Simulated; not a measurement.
SiRu:
```
CELL_PARAMETERS angstrom
      4.70472     0.00000     0.00000
      0.00000     4.70472     0.00000
      0.00000     0.00000     4.70472
ATOMIC_POSITIONS crystal
  Ru 0.12943 0.12943 0.12943
  Ru 0.62943 0.37057 0.87057
  Ru 0.87057 0.62943 0.37057
  Ru 0.37057 0.87057 0.62943
  Si 0.83758 0.83758 0.83758
  Si 0.33758 0.66242 0.16242
  Si 0.16242 0.33758 0.66242
  Si 0.66242 0.16242 0.33758
```

Relaxed with r²SCAN. Special points in fractions of this cell's reciprocal vectors: Γ (0.000, 0.000, 0.000); X (0.000, 0.500, 0.000); M (0.500, 0.500, 0.000); R (0.500, 0.500, 0.500); X1 (0.500, 0.000, 0.000).

**Question.** List the band energies nearest the valence-band maximum at these points for plane-wave PAW r²SCAN with spin–orbit coupling.

**Answer.** In eV from the valence-band maximum; about four levels below and three above (degenerate sets whole), none deeper than 8.9 eV; points with the same levels are listed once.

| k | below | above |
|---|---|---|
| Γ | -0.42 -0.42 -0.42 -0.42 | 1.05 1.05 1.15 1.15 1.15 1.15 |
| X | -0.27 -0.27 -0.16 -0.16 | 0.28 0.28 0.36 0.36 |
| M | -0.97 -0.97 -0.97 -0.97 | 1.08 1.08 1.08 1.08 |
| R | -1.24 -1.24 -1.24 -1.24 -1.24 -1.24 -1.09 -1.09 | 0.73 0.73 0.78 0.78 0.78 0.78 0.78 0.78 |

Space group P2_13. Symmetry was held in the r²SCAN relaxation. No spin polarisation was allowed.

Potentials: the later of the program's two PAW sets.
